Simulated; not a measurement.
The relaxed structure here is a generated cell of Cu: the first start was made by placing the elements on the sites of a structure type, and the end was not matched to a known phase here, so it may be hypothetical. Known forms of Cu include space group No. 225.

A relaxed structure of Cu. Space group P6₃/mmc (No. 194). Calculation: r2SCAN (plane waves to 500 eV, PAW, scalar-relativistic).

```cif
data_Cu4
_chemical_formula_sum 'Cu4'
_space_group_name_H-M_alt 'P 1'
_space_group_IT_number 1
_cell_length_a 2.48861
_cell_length_b 2.48861
_cell_length_c 8.95132
_cell_angle_alpha 90.000
_cell_angle_beta 90.000
_cell_angle_gamma 120.000
loop_
_space_group_symop_operation_xyz
  'x, y, z'
loop_
_atom_site_label
_atom_site_type_symbol
_atom_site_fract_x
_atom_site_fract_y
_atom_site_fract_z
_atom_site_occupancy
Cu1 Cu 0.33333 0.66667 0.11648 1
Cu2 Cu 0.66667 0.33333 0.61648 1
Cu3 Cu 0.66667 0.33333 0.88352 1
Cu4 Cu 0.33333 0.66667 0.38352 1
```

- Volume per atom = 12.00 Å³
- Band gap = no gap (metallic)
- Density of states at the Fermi level = about 0.23 states/eV/atom (0.05 eV Fermi–Dirac broadening, 21×21×6 k-mesh)
- Shortest distances = Cu–Cu 2.39 Å
- k-mesh = 21×21×6

Band energies at high-symmetry points (eV from the Fermi level; labels of this space group; no spin-orbit coupling), from −5 eV up to 2.3 eV:

```tsv
point	energies
Γ	-4.14 -3.85 -3.12 -3.12 -3.09 -3.04 -3.04 -3.02 -3.02 -2.93 -2.93 -2.40 -2.40 -2.07 -2.07 -2.07 -2.07 -1.71 -1.70 -1.70
M	-4.66 -4.65 -4.58 -4.13 -4.05 -3.32 -3.17 -3.13 -2.96 -2.55 -2.24 -1.76 -1.74 -1.56 -1.53 -1.51 -1.48 -1.46 -0.74 0.78 1.80
K	-4.27 -4.16 -4.16 -4.13 -3.80 -3.77 -3.77 -3.76 -3.76 -3.66 -2.83 -2.80 -2.68 -2.68 -2.56 -2.56 -2.51 -2.05 -1.55 -1.55
A	-3.93 -3.93 -3.09 -3.09 -3.09 -3.09 -2.97 -2.97 -2.97 -2.97 -2.78 -2.78 -2.30 -2.30 -2.30 -2.30 -1.81 -1.81 -1.81 -1.81
L	-4.81 -4.81 -4.46 -4.46 -3.68 -3.68 -2.82 -2.82 -2.73 -2.73 -2.07 -2.07 -1.94 -1.94 -1.55 -1.55 -1.49 -1.49 0.10 0.10
H	-4.20 -4.20 -4.12 -4.12 -3.84 -3.84 -3.76 -3.76 -3.74 -3.74 -2.82 -2.82 -2.75 -2.75 -2.42 -2.42 -2.27 -2.27 -1.60 -1.60
```

No spin polarisation in the result.

The run could not lose the symmetry of its start: the end is stationary, and may be a saddle point rather than a minimum.
